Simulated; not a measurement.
Cs₂NbF₆:
```
Cs2NbF6
1.0
    6.36544     0.00000     0.00000
   -3.18272     5.51263     0.00000
    0.00000     0.00000     4.87887
Cs Nb F
2 1 6
Direct
  0.66667   0.33333   0.30023
  0.33333   0.66667   0.69977
  0.00000   0.00000   0.00000
  0.84590   0.15410   0.79008
  0.15410   0.84590   0.20992
  0.84590   0.69180   0.79008
  0.15410   0.30820   0.20992
  0.30820   0.15410   0.79008
  0.69180   0.84590   0.20992
```
The run started spin-polarised and ended ferromagnetic.

Relaxed with PBEsol. Special points in fractions of this cell's reciprocal vectors: Γ (0.000, 0.000, 0.000); M (0.500, 0.000, 0.000); K (0.333, 0.333, 0.000); A (0.000, 0.000, 0.500); L (0.500, 0.000, 0.500); H (0.333, 0.333, 0.500).

Q: List the band energies nearest the valence-band maximum at these points for DFT-PBEsol with PAW potentials.

A: In eV from the valence-band maximum; about four levels below and three above (degenerate sets whole), none deeper than 8.9 eV; points with the same levels are listed once.

| k | below | above |
|---|---|---|
| Γ ↑ | -5.72 -5.72 -5.72 -0.17 | 0.12 0.12 2.05 |
| M ↑ | -5.80 -5.77 -5.77 -0.15 | 0.18 0.25 2.96 |
| K ↑ | -5.79 -5.77 -5.77 -0.14 | 0.22 0.22 3.19 3.19 |
| A ↑ | -5.82 -5.74 -5.74 -0.06 | 0.15 0.15 3.14 3.14 |
| L ↑ | -5.89 -5.89 -5.80 -5.70 -0.02 | 0.14 0.22 3.32 |
| H ↑ | -5.83 -5.76 -5.76 0.00 | 0.18 0.18 3.49 3.49 |
| Γ ↓ | -5.71 -5.69 -5.67 -5.67 | 0.47 0.47 1.19 |
| M ↓ | -5.84 -5.79 -5.72 -5.72 | 0.53 0.61 1.24 |
| K ↓ | -5.87 -5.78 -5.72 -5.72 | 0.59 0.59 1.25 |
| A ↓ | -5.88 -5.88 -5.82 -5.69 -5.69 | 0.51 0.51 1.35 |
| L ↓ | -5.88 -5.85 -5.76 -5.65 | 0.50 0.58 1.41 |
| H ↓ | -5.89 -5.89 -5.81 -5.71 -5.71 | 0.54 0.54 1.42 |

Space group P-3m1. The first step of the workflow began from a Materials Project structure, measured or hypothetical; the Crystallography Open Database files this formula in space group No. 164, but the cells were not matched. Whether it is the stable phase at ambient conditions was not checked. The PBEsol relaxation kept the symmetry of its start; whether a distortion lowers the energy is not shown. The final state is ferromagnetic, chosen from 4 collinear starts compared on coarse meshes (near-ties went to the first; two antiferromagnetic orders came out marginally lower), not a proven ground state. No Hubbard U is applied. Spin–orbit coupling is left out wherever it is not named.

Potentials: the later of the program's two PAW sets.
